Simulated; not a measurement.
MgCdS₂ as one 4-atom ordering (R-3m) on the rocksalt lattice, relaxed with r2SCAN, was run under altered settings. All numbers are computed, without spin polarisation but where a row says otherwise.

```xyz
4
Lattice="1.8868 1.0893 6.1683 -1.8868 1.0893 6.1683 0.0000 -2.1787 6.1683" Properties=species:S:1:pos:R:3 pbc="T T T"
Mg    1.8868    1.0893    6.1683
Cd    0.0000    0.0000    9.2524
S     0.0000    0.0000    4.7022
S     0.0000    0.0000   13.8026
```

The base run's other keys:
```yaml
kpoints:
  mp_grid: { grid: [4, 4, 4] }
hamiltonian:
  xc: hse06
scf:
  occupations: { method: fixed }
  n_extra_bands: 5
```

It takes 14 iterations with 1479 plane waves at 420 eV and 13 k points, and leaves a mean stress of -0.11 GPa. The gap over this mesh is 2.415 eV. It ran on 4 threads of Arm Neoverse N1 (shared host).

Outcomes, with energy and stress as changes against the base:

| setting | outcome | ΔF (meV/atom) | Δ mean stress (GPa) | gap on the mesh (eV) | iterations | wall time |
| --- | --- | --- | --- | --- | --- | --- |
| hamiltonian.xc: pbe0 | converged | – | -0.1 | 3.124 | 14 | 23 s |
| PBE hybrid, exx coeff 0.5, omega 0.2078 1/Å | converged | – | -1.5 | 3.533 | 20 | 27 s |
| basis.ecutwfc: 750 | converged | -2.8 | 0.0 | 2.415 | 15 | 79 s |

A dash marks a value that wasn't obtained or can't be compared. Stress is positive in compression. The base took 23 s.

- hamiltonian.xc: pbe0. The mean stress moves by -0.1 GPa and the gap on the mesh by +0.709 eV (to 3.124). It's another functional on the same cell, so totals aren't comparable.
- PBE hybrid, exx coeff 0.5, omega 0.2078 1/Å. That is 50 % exact exchange, screened with ω = 0.2078 1/Å, against HSE06's 25 % screened at 0.208 1/Å. The mean stress moves by -1.5 GPa and the gap on the mesh by +1.118 eV (to 3.533). Totals of different functionals aren't comparable.
- basis.ecutwfc: 750. 3579 plane waves in place of 1479. The free energy moves by -2.8 meV an atom, the mean stress by 0.0 GPa and the gap on the mesh by 0.000 eV (to 2.415). The base cutoff was converged to that degree.

The runs are scalar-relativistic, without spin-orbit coupling.

The program warns that its thresholds are loose for a hybrid's stress.

The meshes of the hybrids are coarse, so their gaps aren't converged to the digits shown.
